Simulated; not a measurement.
An input:

Input:
```yaml
crystal:
  lattice:
    - [-4.9440484978, 4.281127967, 2.5601387922]
    - [4.9440484978, -4.281127967, 2.5601387922]
    - [4.9440484978, 4.281127967, -2.5601387922]
  atoms:
    - { symbol: Si, position: [0.1495896759, 0.5922667649, 0.7425220721] }
    - { symbol: Si, position: [0.8497446928, 0.4070676038, 0.2574779279] }
    - { symbol: Si, position: [0.1495896759, 0.9070676038, 0.057322911] }
    - { symbol: Si, position: [0.8497446928, 0.0922667649, 0.942677089] }
    - { symbol: O, position: [0.0786175962, 0.350555822, 0.8467347211] }
    - { symbol: O, position: [0.5038211009, 0.2318828751, 0.1532652789] }
    - { symbol: O, position: [0.0786175962, 0.7318828751, 0.2280617742] }
    - { symbol: O, position: [0.5038211009, 0.850555822, 0.7719382258] }
    - { symbol: O, position: [0.9370906892, 0.9370906892, 0.0] }
    - { symbol: O, position: [0.9370906892, 0.4370906892, 0.5] }
    - { symbol: O, position: [0.8774788866, 0.225696245, 0.1517826417] }
    - { symbol: O, position: [0.0739136033, 0.725696245, 0.8482173583] }
kpoints:
  mp_grid: { grid: [4, 4, 4] }
hamiltonian:
  xc: hse06
  pseudopotentials: { paw: { folder: ./paw }, kind: paw }
scf:
  n_extra_bands: 12
  occupations: { method: fixed }
output:
  eigenvalues: true
  eigenstates:
    e_range: [-9.0, 16.6]
    kpoints:
      - [0.229167, 0.4375, -0.4375]  # VBM
      - [0.0, 0.0, 0.0]  # CBM
      - [0.0, 0.0, 0.0]  # GAMMA
      - [-0.5, 0.5, 0.5]  # X
      - [0.5, 0.0, 0.0]  # S
      - [0.0, 0.5, 0.0]  # R
      - [0.0, 0.0, 0.5]  # T
      - [0.25, 0.25, 0.25]  # W
      - [0.4374523905, -0.4374523905, 0.4374523905]  # Y_0
      - [-0.4374523905, 0.4374523905, 0.5625476095]  # U_2
      - [0.3170349955, 0.3170349955, -0.3170349955]  # LAMBDA_0
      - [-0.3170349955, 0.6829650045, 0.3170349955]  # G_2
```

How many symmetry operations and irreducible k-points will the run report?

4 operations, 18 of 64 k-points.

With a cutoff of 420 eV, how many plane waves at Γ?

4231.

It took very roughly 18 core-minutes on shared server cores.

The points marked VBM and CBM come from a semilocal run.

Space group Ima2. The first step of the workflow began from a Materials Project structure, measured or hypothetical; the Crystallography Open Database copy checked does not list it. It is not the phase usual at ambient conditions (space group No. 92, 152, 154). The cell was relaxed with PBEsol under the symmetry of its start; its stability against distortions is not shown here.

Potentials: the earlier of the program's two PAW sets. The files were generated under PBE; for other functionals the program regenerates the frozen cores, and for LDA and PBEsol the local potential too.

The program is a plane-wave DFT code.
